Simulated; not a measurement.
A starting guess for YN:

```yaml
crystal:
  lattice:
    - [0.00000, 2.35727, 2.35727]
    - [2.35727, 0.00000, 2.35727]
    - [2.35727, 2.35727, 0.00000]
  atoms:
    - { symbol: N, position: [0.00000, 0.00000, 0.00000] }
    - { symbol: Y, position: [0.50000, 0.50000, 0.50000] }
```

**Question.** What pressure does the unnamed program at the PBE level (PAW) find here?

**Answer.** 24.5 GPa.

**Question.** Cell and atoms are relaxed under the start's symmetry. What changes?

**Answer.** The volume grows by 12.7 % and the energy changes by -115 meV/atom; space group Fm-3m. Structure at the end of this first relaxation, on a 9×9×9 k-mesh:
```yaml
crystal:
  lattice:
    - [0.00000, 2.45298, 2.45298]
    - [2.45298, 0.00000, 2.45298]
    - [2.45298, 2.45298, 0.00000]
  atoms:
    - { symbol: N, position: [0.00000, 0.00000, 0.00000] }
    - { symbol: Y, position: [0.50000, 0.50000, 0.50000] }
```

Symmetry was held in the PBE relaxation. No spin polarisation was allowed.

Potentials: the later of the program's two PAW sets.
